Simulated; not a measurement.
**Sr₂Al and its competing phases**

The calculation used DFT PBE, scalar-relativistic, plane waves, PAW. All cells share a 420 eV cutoff and Γ-centred k meshes spaced at most about 0.3 Å⁻¹ (about 0.25 or finer for metals, 2π included). No spin polarisation.

Energies over the elements count from the elements' standard structures at the same level, with no fitted energy shifts.

All energies are static (0 K, no zero-point motion).

The competitors are the elements and 4 reference phases of this chemical system (from databases or known types: Sr2Al, Sr5Al9, SrAl2, SrAl4), relaxed at the same level; other known phases may be missing.

The candidate was reached from: MnO2 type (P-3m1).

```
CELL_PARAMETERS angstrom
4.13094 0.00000 0.00000
-2.06547 3.57750 0.00000
0.00000 0.00000 8.46580
ATOMIC_POSITIONS crystal
Sr 0.66667 0.33333 0.22217
Sr 0.33333 0.66667 0.77783
Al 0.00000 0.00000 0.50000
```

Q: Into what would it decompose?

A: Its formation energy is 0.091 eV/atom. The lowest competing mixture at this composition is this:

```
 phase     space group             source  share of atoms  ΔE_f (eV/atom)
    Sr               -            element          0.4815           0.000
Sr5Al9  R-3m (No. 166)  Materials Project          0.5185          -0.258
```

The mixture lies at -0.134 eV/atom, and the candidate lies 0.23 eV/atom above it (0.22 eV/atom from unrounded values). The candidate matches no cell in the subsets of the Crystallography Open Database and the Materials Project at hand. A phase this far over the hull is unlikely to be made. It has the cadmium iodide type.
